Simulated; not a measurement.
With the unnamed program at the r²SCAN level (PAW), BaCu$_{2}$S$_{2}$ in the tetragonal phase (I4/mmm; Ba on 2a, Cu on 4d, S on 4e) relaxes to a = 3.888 Å, c = 12.641 Å. Ba has 8 nearest neighbours from 3.27 Å (cubic); Cu has 4 nearest neighbours from 2.39 Å (tetrahedral). Its formation energy from the elements is -1.11 eV/atom, with no fitted shifts.

The Kohn–Sham gap is 0.74 eV (direct). The valence maximum lies at Γ and the conduction minimum at Γ. The electron mass is 0.20, 0.20, 2.1 mₑ (principal values).

The bulk modulus is 72.3 GPa. Bader charges are Ba +1.42, Cu +0.45, S -1.16 e.

The workflow started from a Materials Project entry (that database holds measured and hypothetical structures alike); the Crystallography Open Database copy checked does not list it. COD files the formula under space group No. 33, 62, so this cell is another polymorph or a model. Whether it is the stable phase at ambient conditions was not checked. The r²SCAN relaxation kept the symmetry of its start; its stability against distortions is not shown here. The run is not spin-polarised. The references are the lowest solids computed at this level, not always the standard phases. Spin–orbit coupling is left out wherever it is not named.

Potentials: the later of the program's two PAW sets.
